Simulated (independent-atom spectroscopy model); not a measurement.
Simulated ion backscattering from a thin film (Rutherford cross sections with L'Ecuyer screening, mean atomic weights, no energy loss or resonances); ideal resolution, and atoms about as light as the ion give no peak. Conditions: 1 MeV ⁴He ions, scattering angle 150°.

**Question.** Which composition gives this spectrum?

```
energy (keV)  relative intensity
          84                0.23
         878               100.0
```

In this model the signal per atom, relative to the largest, is 0.00186 for the peak at 84, 1.00 for the peak at 878.

A. Li₂In
B. LiIn₃
C. Li₃In
D. Li₅In₄

**Answer.** D. Assignments: 84 Li, 878 In. Intensity over signal per atom gives Li 0.23/0.00186 ≈ 120, In 100.0/1.00 ≈ 100, in the ratio 5 : 4.
